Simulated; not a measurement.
BaTe:
```xyz
2
Lattice="0.0000 3.5227 3.5227 3.5227 0.0000 3.5227 3.5227 3.5227 0.0000" Properties=species:S:1:pos:R:3 pbc="T T T"
Ba     0.0000     0.0000     0.0000
Te     3.5227     3.5227     3.5227
```

Relaxed with HSE06. Special points in fractions of this cell's reciprocal vectors: Γ (0.000, 0.000, 0.000); X (0.500, 0.000, 0.500); U (0.625, 0.250, 0.625); K (0.375, 0.375, 0.750); L (0.500, 0.500, 0.500); W (0.500, 0.250, 0.750).

Question: List the band energies nearest the valence-band maximum at these points for HSE06 (plane waves, PAW).

Answer: In eV from the valence-band maximum; about four levels below and three above (degenerate sets whole), none deeper than 8.9 eV; points with the same levels are listed once.

```json
[
 {"k": "Γ", "below": "0.00 0.00 0.00", "above": "3.70 3.84 3.84 3.84"},
 {"k": "X", "below": "-1.21 -0.41 -0.41", "above": "2.33 5.40 5.50"},
 {"k": "U", "below": "-1.28 -1.11 -0.77", "above": "3.39 5.93 6.13"},
 {"k": "L", "below": "-2.30 -1.10 -1.10", "above": "4.87 5.76 5.95 5.95"},
 {"k": "W", "below": "-1.29 -0.97 -0.97", "above": "4.36 4.36 5.73"}
]
```

Space group Fm-3m (rock salt). Symmetry was held in the HSE06 relaxation. The hybrid was solved on a coarse mesh, the path and, where they were found, the r²SCAN edge points; its band edges are the extreme levels among these. Spin–orbit coupling is left out wherever it is not named.

Potentials: the later of the program's two PAW sets.
